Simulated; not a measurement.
# Does relaxation matter for the field gradients of GaSb with arsenic replacing Sb?

Start: a supercell of GaSb (zinc blende type, F-43m) built from a structure deposited in the COD (the entry's cell lengths or inner coordinates differ somewhat from later room-temperature determinations), with all atoms left at the host's positions.

Space group F-43m (No. 216); a = 18.3540 Å.

```csv
site,Wyckoff,site symmetry,x,y,z
Ga1,16e,.3m,0.4167,0.0833,0.4167
Ga3,24g,2.mm,0.7500,0.0833,0.7500
Ga5,48h,..m,0.7500,0.9167,0.5833
Ga14,4d,-43m,0.7500,0.7500,0.7500
Ga18,16e,.3m,0.0833,0.5833,0.9167
As,4a,-43m,0.5000,0.0000,0.5000
Sb29,48h,..m,0.6667,0.0000,0.6667
Sb32,16e,.3m,0.8333,0.8333,0.6667
Sb36,16e,.3m,0.1667,0.6667,0.8333
Sb42,24f,2.mm,0.0000,0.6667,0.0000
```

One atom of each set is listed; the run and its k-mesh use a cell of 54 atoms with edges of 12.98, 12.98, 12.98 Å.

Level of theory: DFT, PBE, plane waves and PAW, scalar-relativistic, 420 eV cutoff, Γ-centred 2×2×2 k-points, Fermi–Dirac smearing 0.01 eV.

The largest force at the start is 0.86 eV/Å. Relaxing the ions at fixed cell moves them by 0.129 Å at most (atom 1, Ga) and 0.038 Å rms.

| site | moved (Å) | first shell before | first shell after | V_zz before (10²¹ V/m²) | η before |
| --- | --- | --- | --- | --- | --- |
| Ga1 | 0.129 | 1 As at 2.65 Å, 3 Sb at 2.65 Å | 1 As at 2.52 Å, 3 Sb at 2.67 Å | 2.29 | 0.00 |
| Ga3 | 0.001 | 4 Sb at 2.65 Å | 4 Sb at 2.65–2.67 Å | 0.059 | 0.00 |
| Ga5 | 0.006 | 4 Sb at 2.65 Å | 4 Sb at 2.65 Å | 0.034 | 0.79 |
| Ga18 | 0.005 | 4 Sb at 2.65 Å | 4 Sb at 2.65 Å | -0.004 | 0.00 |
| As | 0.000 | 4 Ga at 2.65 Å | 4 Ga at 2.52 Å | 0.00 | – |
| Sb29 | 0.027 | 4 Ga at 2.65 Å | 4 Ga at 2.65–2.67 Å | 0.50 | 0.66 |
| Sb32 | 0.001 | 4 Ga at 2.65 Å | 4 Ga at 2.65 Å | 0.11 | 0.00 |
| Sb36 | 0.003 | 4 Ga at 2.65 Å | 4 Ga at 2.65 Å | 0.081 | 0.00 |
| Sb42 | 0.005 | 4 Ga at 2.65 Å | 4 Ga at 2.65 Å | -0.081 | 0.67 |

(1) What are V_zz and η after the relaxation?

Results:

(1) 

| site | V_zz after | η after | change of V_zz |
| --- | --- | --- | --- |
| Ga1 | 0.057 | 0.00 | -2.23 |
| Ga3 | -0.54 | 0.60 | – |
| Ga5 | 0.20 | 0.23 | +0.17 |
| Ga18 | 0.11 | 0.00 | +0.11 |
| As | 0.00 | – | 0.00 |
| Sb29 | 1.90 | 0.04 | +1.40 |
| Sb32 | -0.039 | 0.00 | -0.14 |
| Sb36 | -0.29 | 0.00 | -0.37 |
| Sb42 | -0.16 | 0.77 | -0.08 |

The largest change of V_zz along a kept axis is on Ga1, from 2.29 to 0.057. Small gradients that grow severalfold: Sb29 (0.50 to 1.90). In per cent, |V_zz| changes by -98 on Ga (all sites that start above 2). On Sb29 V_xx and V_yy change places (or their axes turn by over 50°), so the two values of η hide a larger change. V_zz changes sign on Sb32 (same axis), Sb36 (same axis). On Ga3 the largest principal value lies along another axis in the second run, so the two V_zz can't be compared directly. Other sites without a gradient aren't listed.

The run isn't spin-polarised, and a state with spin may lie lower. The defect repeats with the cell of 54 atoms, so it feels its images: sites between two images don't show the values beside a lone defect, and zeros or small values of η there can come from the images' arrangement. The defect cell has no gap above 0.1 eV on its mesh, so the values can hang on the smearing and the k-mesh. Without spin–orbit coupling (the program notes it for Sb) the gradients can shift by some per cent, and by up to a factor of two as the program warns.
Before: The neighbours have not yet relaxed around the defect (largest force 0.86 eV/Å), and relaxing can change the values around it severalfold.
After: The relaxation keeps the site symmetry -43m of the start, so the impurity can't leave its site; a distortion that would localise the partly filled state isn't explored. With these PAW files V_zz is typically within 2 to 3 % of all-electron values, but misses above 10 % occur on Sb.

Cost: of two timed runs behind this (inputs of 54 atoms), the shorter took 94 s of wall time and the longer 4.7 min, on 4 threads of Arm Neoverse V2. Launch command: `dft run input.yaml --threads 4 --pin off --max-ram 10240MiB --backend cpu --events-out ev --progress --plain --runs-dir out`. The machines were shared, so the times are rough. The program was a development build.
